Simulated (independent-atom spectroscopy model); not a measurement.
Photoelectron survey of Yb₃Ge₅

Material: Yb₃Ge₅, density 8.14 g/cm³ (from a DFT-relaxed cell). Simulated survey. Each area is atoms × Dirac-Hartree-Slater cross section × dipole angular factor (unpolarised light) × TPP-2M mean free path, with flat transmission and tabulated elemental binding energies, so there are no chemical shifts. The TPP-2M gap parameter is set to 0, which shortens the paths if the solid is an insulator. Listed are full shells bound by more than 14 eV, with kinetic energy above 150 eV and area above 1 % of the strongest (a doublet is listed only if both partners pass the cuts on binding and kinetic energy, and then whole if its stronger partner passes 1 %); Auger lines and the 2s levels of N, O and F are left out, and shallow levels are bands in real solids.

Conditions: photon energy 1253.6 eV, 45° between source and analyser.

Peaks as binding energy (eV) (assignment, relative intensity): 24.1 (Yb 5p3/2, 7.3), 29.2 (Ge 3d5/2, 25.0), 29.8 (Ge 3d3/2, 17.1), 30.3 (Yb 5p1/2, 3.4), 52.0 (Yb 5s, 3.5), 120.8 (Ge 3p3/2, 51.7), 124.9 (Ge 3p1/2, 26.7), 180.1 (Ge 3s, 22.2), 182.4 (Yb 4d5/2, 100.0), 191.2 (Yb 4d3/2, 68.9), 339.7 (Yb 4p3/2, 46.0), 388.7 (Yb 4p1/2, 18.2), 480.5 (Yb 4s, 14.0).

**Question.** How do the shares of the listed intensity compare with the atomic fractions?

**Answer.** Yb: 64.7 % of the intensity, 37.5 % of the atoms; Ge: 35.3 % of the intensity, 62.5 % of the atoms. Subshell cross sections and mean free paths differ from peak to peak.
